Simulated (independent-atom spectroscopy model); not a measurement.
Calculated thin-foil intensities (RBEB ionisation, xraylib yields and rates) for an ideal detector. Only a fixed set of main lines is modelled (Kα, Kβ; from Sc Lℓ, Lη, Lα, Lβ1-4,6,15, Lγ1-3; from Gd Mα and Mβ, which are rough), and Siegbahn partners within 80 eV are merged at their weighted mean. Lines under 0.5 % are left out. Conditions: 200 keV beam, spectrum up to 40 keV.

**Question.** Every element of the compound shows at least one peak. Which elements are present, and in what ratio?

```tsv
energy (keV)	relative intensity
0.957	1.2
0.984	0.51
1.098	23.7
1.125	10.8
1.193	1.3
1.204	4.5
1.245	1.7
1.379	100.0
1.419	42.8
1.490	5.9
2.634	1.9
2.806	0.57
2.905	0.94
2.984	50.6
3.151	19.2
3.223	4.7
3.286	25.1
3.348	4.6
3.487	9.9
3.520	1.8
3.559	2.6
3.714	2.8
3.747	0.85
3.922	1.1
9.243	21.8
10.263	3.1
11.208	75.6
12.494	11.3
12.652	0.62
21.990	6.0
22.163	11.3
24.002	2.6
24.210	4.9
24.932	3.1
25.456	0.52
27.263	1.4
```

In this model the signal per atom, relative to the largest, is 0.936 for the peak at 1.098, 0.988 for the peak at 1.379, 1.00 for the peak at 2.984, 0.994 for the peak at 3.286.

**Answer.** InGaAg₂Se₄. Assignments: 0.957 Ga Lℓ, 0.984 Ga Lη, 1.098 Ga Lα1,2, 1.125 Ga Lβ1, 1.193 Ga Lβ3,4, 1.204 Se Lℓ, 1.245 Se Lη, 1.379 Se Lα1,2, 1.419 Se Lβ1, 1.490 Se Lβ3,4, 2.634 Ag Lℓ, 2.806 Ag Lη, 2.905 In Lℓ, 2.984 Ag Lα1,2, 3.151 Ag Lβ1, 3.223 Ag Lβ3,4, 3.286 In Lα1,2, 3.348 Ag Lβ2,15, 3.487 In Lβ1, 3.520 Ag Lγ1, 3.559 In Lβ3,4, 3.714 In Lβ2,15, 3.747 Ag Lγ2,3, 3.922 In Lγ1, 9.243 Ga Kα1,2, 10.263 Ga Kβ1,3, 11.208 Se Kα1,2, 12.494 Se Kβ1,3, 12.652 Se Kβ2, 21.990 Ag Kα2, 22.163 Ag Kα1, 24.002 In Kα2, 24.210 In Kα1, 24.932 Ag Kβ1,3, 25.456 Ag Kβ2, 27.263 In Kβ1,3. Intensity over signal per atom gives Ga 23.7/0.936 ≈ 25, Se 100.0/0.988 ≈ 100, Ag 50.6/1.00 ≈ 51, In 25.1/0.994 ≈ 25, in the ratio 1 : 4 : 2 : 1.
